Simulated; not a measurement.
A geometry of ScF$_{3}$ away from equilibrium: step 3 of the relaxation of a relaxed ScF3 cell with every coordinate shifted by Gaussian noise of σ = 0.2 Å. All values below come from PBEsol (plane waves to 420 eV, PAW, scalar-relativistic). Γ-centred k-mesh 6×6×6 on the run's cell (coarser than for final values), Fermi–Dirac smearing 0.05 eV.

```xyz
4
Lattice="3.9984 0.0168 0.0005 0.0168 4.0168 -0.0312 0.0005 -0.0312 3.9706" Properties=species:S:1:pos:R:3:forces:R:3 pbc="T T T" free_energy=-4520.159 pressure_GPa=2.2
Sc     0.0696     0.1810    -0.0693   -0.3770    0.0613    0.5544
F      2.0295     0.1990    -0.0680    0.3490   -0.0190    0.0469
F      0.0034     2.1988     0.0143    0.0555    0.0065   -0.0677
F      0.0598     0.2206     1.9668   -0.0275   -0.0487   -0.5337
```

Positions in Å, forces in eV/Å, free energy of the cell in eV (comparable only within this code, potentials and settings). Largest force: 0.67 eV/Å, on Sc1 (atoms numbered as listed); the geometry lies 0.01 eV/atom above the end of its relaxation.

No spin polarisation in the result.
